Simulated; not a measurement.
BaAg2SnSe4 in space group I222 (No. 23; Ba on 2a, Ag on 4j, Sn on 2c, Se on 8k) at seven volumes, plane-wave PAW PBE, shape and atoms relaxed at each. One row is withheld.

```csv
V (Å³/atom),P (GPa)
26.784,3.17
27.666,1.89
28.549,0.88
29.432,0.00
30.315,?
31.198,-1.21
32.081,-1.59
```

**Question.** Fit the shown pressures and predict the withheld one.

**Answer.** P = (3/2)B₀(x^(7/2) − x^(5/2))[1 + (3/4)(B′ − 4)(x − 1)] with x = (V₀/V)^(2/3). Least squares on the six rows gives V₀ = 29.452 Å³/atom, B₀ = 24.8 GPa, B′ = 6.38. At V = 30.315, x = 0.9809 and P = -0.65 GPa. The run itself gave -0.72 GPa.

The workflow started from a Materials Project entry (that database holds measured and hypothetical structures alike); the Crystallography Open Database files this formula in space group No. 23, but the cells were not matched. Its standing as an ambient phase is unchecked. The PBE relaxation kept the symmetry of its start; its stability against distortions is not shown here. The run is not spin-polarised. Scalar-relativistic: spin–orbit coupling is off unless named, which matters more the heavier the elements.

Potentials: the later of the program's two PAW sets.
